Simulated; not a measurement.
Monolayer Sc2F2N (M2XT2 MXene (fcc sites)-type, P-3m1 in the vacuum cell, 5 atoms) under equal strain ε along x and y, atoms relaxed, PBE (plane waves, PAW). Strained cells keep size and symmetry, so buckling is not allowed; words on stability below refer to the unstrained layer.

```
ε (%)  tension xx (N/m)
-----  ----------------
-4                -9.72
-2                -4.50
0                  0.00
2                  3.85
4                     ?
```

Fit the shown tensions and predict the withheld one.

A parabola gives σ = 0.01 + 208.9ε + (-856)ε² N/m, whose slope estimates C11 + C12. At ε = 0.04 that is 7.00 N/m. The run itself gave 7.14 N/m.

The layer was typed in or built on a layer type; whether it exists free-standing was not checked. Symmetry was held in the PBE relaxation; its stability against distortions is not shown here. The workflow began spin-polarised and lost its moments.

Potentials: the later of the program's two PAW sets.
